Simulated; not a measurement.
Varying the input for Ni3Bi

All trials start from this input:

```yaml
crystal:
  lattice:
    - [3.822007, 0.0, 0.0]
    - [0.0, 3.822007, 0.0]
    - [0.0, 0.0, 3.822007]
  atoms:
    - { symbol: Ni, position: [0.0, 0.5, 0.5], spin: 2.0 }
    - { symbol: Ni, position: [0.5, 0.0, 0.5], spin: 2.0 }
    - { symbol: Ni, position: [0.5, 0.5, 0.0], spin: 2.0 }
    - { symbol: Bi, position: [0.0, 0.0, 0.0] }
basis:
  ecutwfc: 420
kpoints:
  mp_grid: { grid: [4, 4, 4] }
hamiltonian:
  xc: pbe
scf:
  occupations: { method: gaussian, width: 0.1 }
  lower_state_search: "off"
output:
  forces: true
  stress: true
  eigenvalues: true
  populations: true
magnetization:
  spin_polarized: true
```

Command:

```bash
dft run input.yaml --threads 1 --pin off --max-ram 1331MiB --backend cpu --events-out ev --progress --plain --runs-dir out
```

The run converges in 18 SCF iterations on 10 irreducible k-points: pressure 1.47 GPa, no gap, cell moment 0.12 μB. It warns that the starting moments were lost.

The inputs are trials, many of them unsound on purpose. Their numbers show the effect of the settings and aren't properties of the material. Each trial's input is given as a difference from the reference's; energies are extrapolated to zero smearing where there is one, and pressure is positive in compression. Charged cells sit in a uniform background, and their pressures hang on that convention.

Trial 1:

```diff
 crystal:
   atoms:
-    - { symbol: Ni, position: [0.0, 0.5, 0.5], spin: 2.0 }
-    - { symbol: Ni, position: [0.5, 0.0, 0.5], spin: 2.0 }
-    - { symbol: Ni, position: [0.5, 0.5, 0.0], spin: 2.0 }
-    - { symbol: Bi, position: [0.0, 0.0, 0.0] }
+    - { symbol: Ni, position: [0.0, 0.5, 0.5], spin: 0.08 }
+    - { symbol: Ni, position: [0.5, 0.0, 0.5], spin: 0.08 }
+    - { symbol: Ni, position: [0.5, 0.5, 0.0], spin: 0.08 }
+    - { symbol: Bi, position: [0.0, 0.0, 0.0], spin: 0.01 }
 kpoints:
-  mp_grid: { grid: [4, 4, 4] }
+  mp_grid: { grid: [5, 1, 1], shift: [0.5, 0.5, 0] }
```

The run converges in 22 SCF iterations on 3 irreducible k-points: energy 239 meV per atom below the reference, pressure -5.02 GPa, no gap, cell moment 0.60 μB. It warns that the mesh lowers the symmetry.

Trial 2:

```diff
 crystal:
   atoms:
-    - { symbol: Ni, position: [0.0, 0.5, 0.5], spin: 2.0 }
-    - { symbol: Ni, position: [0.5, 0.0, 0.5], spin: 2.0 }
-    - { symbol: Ni, position: [0.5, 0.5, 0.0], spin: 2.0 }
-    - { symbol: Bi, position: [0.0, 0.0, 0.0] }
+    - { symbol: Ni, position: [0.0, 0.5, 0.5], spin: 0.08 }
+    - { symbol: Ni, position: [0.5, 0.0, 0.5], spin: 0.08 }
+    - { symbol: Ni, position: [0.5, 0.5, 0.0], spin: 0.08 }
+    - { symbol: Bi, position: [0.0, 0.0, 0.0], spin: 0.01 }
 kpoints:
-  mp_grid: { grid: [4, 4, 4] }
+  mp_grid: { grid: [1, 1, 1], shift: [0.25, 0.25, 0.25] }
 scf:
+  n_extra_bands: 8
```

The run converges in 14 SCF iterations on 1 irreducible k-point: energy 36.8 meV per atom below the reference, pressure 10.69 GPa, gap on the sampled k-points 0.80 eV (the reference is a metal, so it comes from the sampling or the changed settings), cell moment 3.00 μB.

Trial 3:

```diff
 crystal:
   atoms:
-    - { symbol: Ni, position: [0.0, 0.5, 0.5], spin: 2.0 }
-    - { symbol: Ni, position: [0.5, 0.0, 0.5], spin: 2.0 }
-    - { symbol: Ni, position: [0.5, 0.5, 0.0], spin: 2.0 }
-    - { symbol: Bi, position: [0.0, 0.0, 0.0] }
+    - { symbol: Ni, position: [0.0, 0.5, 0.5], spin: 0.08 }
+    - { symbol: Ni, position: [0.5, 0.0, 0.5], spin: 0.08 }
+    - { symbol: Ni, position: [0.5, 0.5, 0.0], spin: 0.08 }
+    - { symbol: Bi, position: [0.0, 0.0, 0.0], spin: 0.01 }
 basis:
-  ecutwfc: 420
+  ecutwfc: "16 Ry"
+  ecutrho_ratio: 2
 kpoints:
-  mp_grid: { grid: [4, 4, 4] }
+  mp_grid: { grid: [1, 1, 1], shift: [0.5, 0.5, 0] }
 scf:
-  occupations: { method: gaussian, width: 0.1 }
+  occupations: { method: gaussian, width: 0.02 }
+  n_extra_bands: 12
+  max_iter: 40
```

It warns that the cutoff lies under the recommended one, 420 eV for these potentials. The run stops unconverged after 40 SCF iterations:

```text
Error: did not converge after 40 iterations: dr2 = 2.33e-5 (threshold 1.00e-7), under the density mixer `msr1`, which `scf.mixing.algorithm: auto` chose by the deck's other keys (type `scf.mixing.algorithm: msr1` to keep it); raise `scf.max_iter`, which need not help a stalled SCF …
```

Next try, with these keys changed back:

```diff
 basis:
-  ecutrho_ratio: 2
```

The run converges in 40 SCF iterations on 1 irreducible k-point: energy 8.53 eV per atom above the reference, pressure -18.10 GPa (unreliable at so low a cutoff), cell moment 3.00 μB. It warns that the cutoff lies under the recommended one, 420 eV for these potentials.

Trial 4:

```diff
 crystal:
   atoms:
-    - { symbol: Ni, position: [0.0, 0.5, 0.5], spin: 2.0 }
-    - { symbol: Ni, position: [0.5, 0.0, 0.5], spin: 2.0 }
-    - { symbol: Ni, position: [0.5, 0.5, 0.0], spin: 2.0 }
-    - { symbol: Bi, position: [0.0, 0.0, 0.0] }
+    - { symbol: Ni, position: [0.0, 0.5, 0.5], spin: 0.08 }
+    - { symbol: Ni, position: [0.5, 0.0, 0.5], spin: 0.08 }
+    - { symbol: Ni, position: [0.5, 0.5, 0.0], spin: 0.08 }
+    - { symbol: Bi, position: [0.0, 0.0, 0.0], spin: 0.01 }
+total_charge: 0.5
```

The run converges in 14 SCF iterations on 10 irreducible k-points: pressure 5.87 GPa (with the neutralising background of the charged cell), no gap, cell moment 0.00 μB. It warns that the count of filled bands differs between k-points; that the starting moments were lost.

Trial 5 (one atom moved):

```diff
 crystal:
   atoms:
-    - { symbol: Ni, position: [0.0, 0.5, 0.5], spin: 2.0 }
-    - { symbol: Ni, position: [0.5, 0.0, 0.5], spin: 2.0 }
-    - { symbol: Ni, position: [0.5, 0.5, 0.0], spin: 2.0 }
-    - { symbol: Bi, position: [0.0, 0.0, 0.0] }
+    - { symbol: Ni, position: [0.0, 0.5, 0.5], spin: 0.08 }
+    - { symbol: Ni, position: [0.5, 0.0, 0.5523285279], spin: 0.08 }
+    - { symbol: Ni, position: [0.5, 0.5, 0.0], spin: 0.08 }
+    - { symbol: Bi, position: [0.0, 0.0, 0.0], spin: 0.01 }
+  symmetry: { detect: true }
 kpoints:
-  mp_grid: { grid: [4, 4, 4] }
+  mp_grid: { kspacing: 1.3 }
 hamiltonian:
+  dispersion: d4
 scf:
+  n_extra_bands: 3
+  max_iter: 30
+  convergence: { dr2_threshold: "1e-8 eV" }
```

The run converges in 20 SCF iterations on 8 irreducible k-points: pressure -4.39 GPa, largest force 1.514 eV/Å, no gap, cell moment 0.25 μB. It warns that the bands leave little room for a larger moment; that the SCF threshold is loose for the stress.

Time and hardware: 7 timed runs behind this (inputs of 4 atoms; 1 unconverged or failed) lasted 1.2 to 8.4 s of wall time each (median 4 s), on one thread (processor not recorded). Of these: PBE single point (5 runs), 1.7 to 8.4 s each; PBE+D4 single point, 6.6 s. This isn't a like-for-like benchmark. The program was a development build.
